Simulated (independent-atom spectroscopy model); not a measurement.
Model calculation of the specular X-ray reflectivity by Parratt recursion with Névot-Croce roughness and Henke factors; no beam divergence or background; θ is the grazing angle of incidence, not 2θ. Photon energy 17479.3 eV (λ = 0.7093 Å).

**Question.** A film of VO₂ lies on SiC (density 3.21 g/cm³, roughness 0.32 nm). What thickness, density and surface roughness give this curve?

```csv
θ (°),log₁₀ R
0.08,-0.01
0.11,-0.02
0.14,-0.47
0.17,-1.20
0.2,-1.95
0.23,-2.05
0.26,-2.16
0.29,-2.49
0.32,-2.95
0.35,-3.10
0.38,-3.05
0.41,-3.16
0.44,-3.48
0.47,-3.88
0.5,-3.88
0.53,-3.80
0.56,-3.91
0.59,-4.25
0.62,-4.65
0.65,-4.57
0.68,-4.44
0.71,-4.56
0.74,-4.93
0.77,-5.40
0.8,-5.22
0.83,-5.05
0.86,-5.16
0.89,-5.58
0.92,-6.22
0.95,-5.86
0.98,-5.64
1.01,-5.74
1.04,-6.21
1.07,-7.20
1.1,-6.50
1.13,-6.21
1.16,-6.31
1.19,-6.80
1.22,-8.89
1.25,-7.11
1.28,-6.77
1.31,-6.85
1.34,-7.32
1.37,-8.62
1.4,-7.63
1.43,-7.30
1.46,-7.37
1.49,-7.77
1.52,-8.40
1.55,-8.05
```

**Answer.** The curve was made with thickness 13.4 nm, density 4.16 g/cm³ and roughness 0.57 nm. In a fit the fringe spacing fixes the thickness, the fringe contrast, and the critical angle where the film's is the higher one, the density, and the decay at high angle the roughness. Three successive clear minima on this grid, from 1.22° to 1.52°, give λ/(2Δsin θ) ≈ 14 nm without a refraction correction.
